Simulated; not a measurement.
## Is this GeCl2 stable against decomposition?

The calculation used DFT PBE+D3(BJ), scalar-relativistic, plane waves, PAW. All cells share a 420 eV cutoff and Γ-centred k meshes spaced at most about 0.3 Å⁻¹ (2π included). No spin polarisation.

Formation energies are uncorrected and refer to the elements' standard structures at the same level (Cl₂ as a molecule).

Temperature and zero-point effects are left out.

The competitors are the elements and 2 reference phases of this chemical system (from databases or known types: Ge3Cl8, GeCl4), relaxed at the same level; other known phases may be missing.

The candidate was reached from: a relaxed cell, shaken at random and relaxed again.

Space group P-1 (No. 2). a = 4.093 Å, b = 6.948 Å, c = 11.904 Å, α = 90.12°, β = 91.95°, γ = 94.48°
| atom | site | symmetry | x | y | z |
| --- | --- | --- | --- | --- | --- |
| Ge | 2i | 1 | 0.2106 | 0.7447 | 0.7443 |
| Ge | 2i | 1 | 0.7933 | 0.2559 | 0.7557 |
| Cl | 2i | 1 | 0.1911 | 0.1242 | 0.8783 |
| Cl | 2i | 1 | 0.7973 | 0.5566 | 0.8695 |
| Cl | 2i | 1 | 0.8128 | 0.8763 | 0.6217 |
| Cl | 2i | 1 | 0.2067 | 0.4438 | 0.6305 |

Q: Where does it stand against these competitors?

A: Stable against them. Its formation energy is -0.908 eV/atom. The lowest competing mixture at this composition is this:

```
phase      space group   source  share of atoms  ΔE_f (eV/atom)
   Ge                -  element          0.1667         -0.0004
GeCl4  P2_1/c (No. 14)      COD          0.8333          -1.043
```

The lowest database cell of Ge (-0.0004) lies slightly below the reference, hence the non-zero entry.

The mixture lies at -0.869 eV/atom, and the candidate lies 39 meV/atom below it (40 meV/atom from unrounded values). The candidate matches no cell in the subsets of the Crystallography Open Database and the Materials Project at hand. Checks: imaginary modes on a 2×1×1 q mesh (to 34i cm⁻¹). So it is a saddle point, neither stable nor metastable.
